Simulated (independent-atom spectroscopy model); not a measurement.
## X-ray reflectivity of MgF₂ / Al₂O₃

Simulated: specular X-ray reflectivity by Parratt recursion with Névot-Croce roughness and Henke factors; no beam divergence or background; θ is the grazing angle of incidence, not 2θ. Photon energy 17479.3 eV; layers from the top.

| layer | density (g/cm³) | thickness (nm) | roughness of its top (nm) |
| --- | --- | --- | --- |
| MgF₂ | 3.07 | 2.12 | 0.34 |
| Al₂O₃ | 3.95 | substrate | 0.71 |

| θ (°) | log₁₀ R |
| --- | --- |
| 0.1 | 0.00 |
| 0.15 | -0.95 |
| 0.2 | -1.83 |
| 0.25 | -2.40 |
| 0.3 | -2.87 |
| 0.35 | -3.26 |
| 0.4 | -3.59 |
| 0.45 | -3.85 |
| 0.5 | -4.05 |
| 0.55 | -4.21 |
| 0.6 | -4.34 |
| 0.65 | -4.46 |
| 0.7 | -4.58 |
| 0.75 | -4.70 |
| 0.8 | -4.83 |
| 0.85 | -4.96 |
| 0.9 | -5.10 |
| 0.95 | -5.24 |
| 1 | -5.39 |
| 1.05 | -5.54 |
| 1.1 | -5.68 |
| 1.15 | -5.82 |
| 1.2 | -5.96 |
| 1.25 | -6.10 |
| 1.3 | -6.23 |
| 1.35 | -6.36 |
| 1.4 | -6.49 |
| 1.45 | -6.62 |
| 1.5 | -6.74 |
| 1.55 | -6.87 |
| 1.6 | -7.00 |
| 1.65 | -7.13 |
| 1.7 | -7.26 |
| 1.75 | -7.40 |
| 1.8 | -7.53 |
| 1.85 | -7.67 |
| 1.9 | -7.80 |
| 1.95 | -7.94 |
| 2 | -8.08 |
| 2.05 | -8.22 |

The reflectivity stays below one half from 0.15° on. Away from its ends the grid shows no minima deeper than 0.02 in log₁₀ R, and log₁₀ R is -8.2 at 2.05°.
